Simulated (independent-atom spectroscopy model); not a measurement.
K₂ZnH₄I₄O₁₄: microprobe k-ratios

Material: K₂ZnH₄I₄O₁₄, density 3.964 g/cm³ (from a DFT-relaxed cell). Simulated microprobe data: single-scattering Monte Carlo (8000 tracks, Dirac elastic cross sections, Joy-Luo stopping), k-ratios against notional pure-element standards, absorption on the way out, no fluorescence or Coster-Kronig feeding. H to Be give no line. Absorption of lines under 1 keV comes from tables that are poor there, so their k-ratios are uncertain by tens of per cent; lines near an edge of the matrix are ill-defined too.

Beam 15 keV at normal incidence, take-off angle 40°.

```
 line  mass share (%)  k-ratio  k / mass fraction  escaping fraction  mean depth (nm)
 K Kα             8.9   0.0897               1.01               0.90              400
Zn Kα             7.4   0.0715               0.96               0.98              260
 I Lα            57.7    0.494               0.86               0.92              380
 O Kα            25.5    0.168               0.66               0.36              480
```

Run: 0.74 s of CPU time on 1 thread of Intel(R) Xeon(R) Processor @ 2.60GHz (shared host), peak memory 0.87 GiB. The time includes the standards where they had not yet been cached.
